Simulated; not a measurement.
MoAs4Si2:
```
CELL_PARAMETERS angstrom
      3.58707     0.00000     0.00000
     -1.79353     3.10649     0.00000
      0.00000     0.00000    46.00000
ATOMIC_POSITIONS crystal
  As 0.33333 0.66667 0.39347
  Si 0.66667 0.33333 0.41717
  As 0.66667 0.33333 0.46773
  Mo 0.00000 0.00000 0.50000
  As 0.66667 0.33333 0.53227
  Si 0.66667 0.33333 0.58283
  As 0.33333 0.66667 0.60653
```
The layer is periodic in x and y and isolated along z.

Relaxed with r²SCAN+D4. 

### Question
HSE06 on this cell (PAW) gives a gap of 0.87 eV. What does r²SCAN+D4 give?

### Answer
0.68 eV.

Cost on shared cores: the r²SCAN+D4 run (SCF on a 12×12×1 mesh, then bands and DOS) roughly 14 core-minutes, the HSE06 run (SCF on 6×6×1, then a few points) about 17 core-minutes (a rough figure); the tasks are unlike.

Space group P-6m2 (MA2Z4 (prismatic core, outer Z over the empty site)-type). The layer was typed in or built on a layer type; whether it exists free-standing was not checked. The r²SCAN+D4 relaxation kept the symmetry of its start; its stability against distortions is not shown here. The run is not spin-polarised. Spin–orbit coupling is left out wherever it is not named.

Potentials: the later of the program's two PAW sets.

The program is a plane-wave DFT code.
